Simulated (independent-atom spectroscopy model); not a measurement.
X-ray reflectivity of WSe₂ / Al₂O₃

Simulated: specular X-ray reflectivity by Parratt recursion with Névot-Croce roughness and Henke factors; no beam divergence or background; θ is the grazing angle of incidence, not 2θ. Photon energy 8047.8 eV; layers from the top.

```csv
layer,density (g/cm³),thickness (nm),roughness of its top (nm)
WSe₂,8.63,2.15,0.72
Al₂O₃,3.95,substrate,0.61
```

```tsv
θ (°)	log₁₀ R
0.1	-0.01
0.15	-0.02
0.2	-0.03
0.25	-0.05
0.3	-0.47
0.35	-0.95
0.4	-1.22
0.45	-1.43
0.5	-1.60
0.55	-1.76
0.6	-1.90
0.65	-2.03
0.7	-2.16
0.75	-2.29
0.8	-2.41
0.85	-2.53
0.9	-2.65
0.95	-2.77
1	-2.90
1.05	-3.02
1.1	-3.15
1.15	-3.28
1.2	-3.41
1.25	-3.55
1.3	-3.69
1.35	-3.84
1.4	-3.99
1.45	-4.14
1.5	-4.31
1.55	-4.48
1.6	-4.66
1.65	-4.85
1.7	-5.05
1.75	-5.26
1.8	-5.49
1.85	-5.75
1.9	-6.03
1.95	-6.35
2	-6.73
2.05	-7.19
2.1	-7.68
2.15	-7.74
2.2	-7.49
2.25	-7.30
2.3	-7.19
2.35	-7.12
2.4	-7.10
2.45	-7.11
2.5	-7.13
2.55	-7.17
```

The reflectivity stays below one half from 0.3° on. Away from its ends the grid shows 1 minimum deeper than 0.02 in log₁₀ R, and log₁₀ R is -7.2 at 2.55°.
